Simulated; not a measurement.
Ca(CdSb)₂ (space group P-3m1)

```yaml
crystal:
  lattice:
    - [4.63413, 0.00000, 0.00000]
    - [-2.31707, 4.01328, 0.00000]
    - [0.00000, 0.00000, 7.49041]
  atoms:
    - { symbol: Ca, position: [0.00000, 0.00000, 0.00000] }
    - { symbol: Cd, position: [0.33333, 0.66667, 0.62983] }
    - { symbol: Cd, position: [0.66667, 0.33333, 0.37017] }
    - { symbol: Sb, position: [0.33333, 0.66667, 0.23503] }
    - { symbol: Sb, position: [0.66667, 0.33333, 0.76497] }
```

Two coordinates are scanned: the volume, and the ratio of the stretch along z (the conventional c axis) to the stretch across it. Atoms keep their fractional coordinates.

Method: PBEsol (plane waves to 420 eV, PAW, scalar-relativistic). k mesh 12×12×6 (Γ-centred), Fermi-Dirac smearing 0.05 eV. Compression counts positive. As the atoms are clamped, bonds stretch with the cell, which overstates energies and stresses. As the smearing reaches across the gap at some points, the response to shear is sensitive to the k mesh, so small differences along c/a are uncertain. Ca(CdSb)2 was relaxed with its symmetry unable to fall. Spin-orbit coupling is left out, though Sb is heavy.

At one point of the scan the stress tensor (GPa) is:

```
    7.8      0.0      0.0
    0.0      7.8      0.0
    0.0      0.0      1.1
```

Task: Which point is it?
A. V/V₀ = 1.000, (c/a)/(c/a)₀ = 1.027
B. V/V₀ = 0.920, (c/a)/(c/a)₀ = 1.080
C. V/V₀ = 0.920, (c/a)/(c/a)₀ = 0.947
D. V/V₀ = 0.973, (c/a)/(c/a)₀ = 1.000

Result: B, V/V₀ = 0.920, (c/a)/(c/a)₀ = 1.080

(A scan under strain: stresses follow from slopes of the energy per volume, elastic moduli from its curvatures.)
